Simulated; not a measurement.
Relaxed candidate structures of Ge:

A. I4/mmm (No. 139), tI8; a = b = 7.051 Å, c = 4.073 Å, α = β = γ = 90.00°; Ge 8h (0.179, 0.179, 0.000)

B. I4₁/amd, origin choice 1 (No. 141), tI4; a = b = 5.1887 Å, c = 2.8676 Å, α = β = γ = 90.00°; Ge 4a (0.000, 0.000, 0.000)

C. Fd-3m, origin choice 1 (No. 227), cF8, diamond type; a = b = c = 5.7617 Å, α = β = γ = 90.00°; Ge 8a (0.000, 0.000, 0.000)

Q: Rank these by energy per atom (lowest first), as PBE (plane waves to 420 eV, PAW, scalar-relativistic) gives it.

A: C (reference, the lowest among the structures calculated here), A (+0.08 eV/atom), B (+0.23 eV/atom)

 2 generated cells of layers, chains or molecules, poorly bound without dispersion, are left out. Each run could gain symmetry but not lose that of its start, so entries can be saddle points. From databases, or of a type measured for this composition: C (diamond type) and B (β-Sn type, which germanium takes under pressure); A is a generated cell (placed on a structure type) that was not matched to a known phase here. Static energies at zero pressure. No spin polarisation in the result.
